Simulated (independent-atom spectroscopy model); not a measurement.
**Simulated characterisation of ScCrC₂**

Density 4.885 g/cm³ (from a DFT-relaxed cell); formula mass 121 g/mol; mass fractions Sc 37.2 %, Cr 43.0 %, C 19.9 %.

**Core-loss edges.** Simulated for a thin specimen: atoms × partial cross section (first Born approximation, Dirac-Hartree-Slater continuum), single scattering, no white lines or giant resonances. Listed are K, p, d and f edges from 35 to 3200 eV; where a pair is split by more than 0.35 of the window only the lower edge is given, and overlap of windows is ignored.

Conditions: 100 keV beam, collection semi-angle 20 mrad, window 100 eV.

```
edge (eV)  assignment  relative intensity  cross section (b)
       42     Cr M2,3               100.0             103000
      284         C K                15.0               7710
      399     Sc L2,3                12.7              13100
      574     Cr L2,3                 6.1               6250
```

**Electron-excited X-ray lines.** Calculated thin-foil intensities (RBEB ionisation, xraylib yields and rates) for an ideal detector. Only a fixed set of main lines is modelled (Kα, Kβ; from Sc Lℓ, Lη, Lα, Lβ1-4,6,15, Lγ1-3; from Gd Mα and Mβ, which are rough), and Siegbahn partners within 80 eV are merged at their weighted mean. Lines under 0.5 % are left out.

Conditions: 120 keV beam, spectrum up to 20 keV.

```
energy (keV)  assignment  relative intensity
       0.277     C Kα1,2                81.4
       0.348       Sc Lℓ                10.2
       0.353       Sc Lη                 5.0
       0.396    Sc Lα1,2                11.2
       0.400      Sc Lβ1                 5.7
       0.468    Sc Lβ3,4                 3.1
       0.500       Cr Lℓ                 8.7
       0.510       Cr Lη                 2.6
       0.572    Cr Lα1,2                55.0
       0.581      Cr Lβ1                17.2
       0.652    Cr Lβ3,4                 3.9
       4.089    Sc Kα1,2               100.0
       4.460    Sc Kβ1,3                12.8
       5.412    Cr Kα1,2               100.0
       5.947    Cr Kβ1,3                12.9
```

**X-ray optical constants.** With n = 1 − δ + iβ, δ and β are computed by summing Henke factors over the formula unit; they are rough near edges. The attenuation length counts photoabsorption alone, and no critical angle is given where β exceeds 0.3 δ.

```
hν (eV)          δ          β  attenuation length (μm)  critical angle (°)
    277  5.222e-03  1.424e-03                    0.250                5.86
    290  4.638e-03  2.862e-03                    0.119                   –
    628  1.808e-03  1.177e-03                    0.133                   –
  676.8  1.666e-03  9.402e-04                    0.155                   –
    684  1.614e-03  9.256e-04                    0.156                   –
   1740  3.164e-04  3.894e-05                     1.46                1.44
 2293.2  1.802e-04  1.410e-05                     3.05                1.09
 8047.8  1.482e-05  1.050e-06                     11.7               0.312
17479.3  3.160e-06  5.489e-08                      103               0.144
```

The total electron density is 1.39 per Å³.

**Photoelectron survey.** Simulated survey. Each area is atoms × Dirac-Hartree-Slater cross section × dipole angular factor (unpolarised light) × TPP-2M mean free path, with flat transmission and tabulated elemental binding energies, so there are no chemical shifts. The TPP-2M gap parameter is set to 0, which shortens the paths if the solid is an insulator. Listed are full shells bound by more than 14 eV, with kinetic energy above 150 eV and area above 1 % of the strongest (a doublet is listed only if both partners pass the cuts on binding and kinetic energy, and then whole if its stronger partner passes 1 %); Auger lines and the 2s levels of N, O and F are left out, and shallow levels are bands in real solids.

Conditions: photon energy 1486.7 eV, 90° between source and analyser.

```
binding energy (eV)  assignment  relative intensity
               18.0        C 2s                 1.9
               28.3       Sc 3p                11.9
               42.2       Cr 3p                21.7
               51.1       Sc 3s                 8.4
               74.1       Cr 3s                12.1
              284.2        C 1s                35.4
              398.7    Sc 2p3/2                61.3
              403.6    Sc 2p1/2                31.4
              498.0       Sc 2s                45.3
              574.1    Cr 2p3/2               100.0
              583.8    Cr 2p1/2                51.3
              696.0       Cr 2s                51.9
```
